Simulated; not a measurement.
TaTe:
```yaml
crystal:
  lattice:
    - [0.00000, 2.81116, 2.81116]
    - [2.81116, 0.00000, 2.81116]
    - [2.81116, 2.81116, 0.00000]
  atoms:
    - { symbol: Ta, position: [0.00000, 0.00000, 0.00000] }
    - { symbol: Te, position: [0.50000, 0.50000, 0.50000] }
```

Relaxed with PBEsol. Special points in fractions of this cell's reciprocal vectors: Γ (0.000, 0.000, 0.000); X (0.500, 0.000, 0.500); U (0.625, 0.250, 0.625); K (0.375, 0.375, 0.750); L (0.500, 0.500, 0.500); W (0.500, 0.250, 0.750).

Q: List the band energies nearest the Fermi level at these points for DFT-PBEsol with PAW potentials.

A: In eV from the Fermi level; about four levels below and three above (degenerate sets whole), none deeper than 8.9 eV; … stands for higher levels left out; points with the same levels are listed once.

```json
[
 {"k": "Γ", "below": "-1.58 -1.58 -1.58 -1.06 -1.06", "above": "2.26 5.83 …"},
 {"k": "X", "below": "-3.63 -3.63 -3.23 -0.40 -0.15", "above": "1.14 1.14 2.92"},
 {"k": "U", "below": "-6.13 -5.95 -4.43 -1.69", "above": "0.68 0.80 1.19"},
 {"k": "L", "below": "-8.05 -5.00 -5.00", "above": "0.36 0.36 0.50"},
 {"k": "W", "below": "-5.62 -5.62 -0.22 -0.11 -0.11", "above": "1.14 1.74 6.55"}
]
```

Space group Fm-3m (rock salt). The start of the workflow was typed in or built on a structure type; neither database checked (COD, Materials Project) lists it. Whether it is the stable phase at ambient conditions was not checked. The PBEsol relaxation kept the symmetry of its start. At this level the phase is mechanically unstable. The run is not spin-polarised. Its formation energy is positive at this level. With an odd number of electrons in the cell and no spin polarisation, the count alone makes it a metal. Spin–orbit coupling is left out wherever it is not named.

Potentials: the earlier of the program's two PAW sets. The files were generated under PBE; for other functionals the program regenerates the frozen cores, and for LDA and PBEsol the local potential too.
